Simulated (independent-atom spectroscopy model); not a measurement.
## X-ray reflectivity of Ni / BaTiO₃ / HfO₂ / ZrO₂ / Si

Model calculation of the specular X-ray reflectivity by Parratt recursion with Névot-Croce roughness and Henke factors; no beam divergence or background; θ is the grazing angle of incidence, not 2θ. Photon energy 8047.8 eV; layers from the top.

```
 layer  density (g/cm³)  thickness (nm)  roughness of its top (nm)
    Ni             8.87            4.17                       0.44
BaTiO₃             5.63            3.23                       0.44
  HfO₂             8.29            25.5                       0.99
  ZrO₂              5.5            31.3                       0.85
    Si             2.33       substrate                       0.59
```

| θ (°) | log₁₀ R |
| --- | --- |
| 0.07 | 0.00 |
| 0.09 | -0.01 |
| 0.11 | -0.01 |
| 0.13 | -0.01 |
| 0.15 | -0.01 |
| 0.17 | -0.01 |
| 0.19 | -0.02 |
| 0.21 | -0.02 |
| 0.23 | -0.02 |
| 0.25 | -0.03 |
| 0.27 | -0.03 |
| 0.29 | -0.04 |
| 0.31 | -0.05 |
| 0.33 | -0.08 |
| 0.35 | -0.14 |
| 0.37 | -0.34 |
| 0.39 | -0.76 |
| 0.41 | -0.79 |
| 0.43 | -0.94 |
| 0.45 | -1.16 |
| 0.47 | -1.05 |
| 0.49 | -1.11 |
| 0.51 | -1.04 |
| 0.53 | -1.35 |
| 0.55 | -1.31 |
| 0.57 | -1.22 |
| 0.59 | -1.38 |
| 0.61 | -1.33 |
| 0.63 | -1.43 |
| 0.65 | -1.73 |
| 0.67 | -1.59 |
| 0.69 | -1.59 |
| 0.71 | -1.80 |
| 0.73 | -1.76 |
| 0.75 | -1.85 |
| 0.77 | -2.23 |
| 0.79 | -2.14 |
| 0.81 | -2.07 |
| 0.83 | -2.34 |
| 0.85 | -2.40 |

The reflectivity stays below one half from 0.37° on. Away from its ends the grid shows 7 minima deeper than 0.02 in log₁₀ R, and log₁₀ R is -2.4 at 0.85°. Above the critical angle this step would barely resolve the fastest fringes.
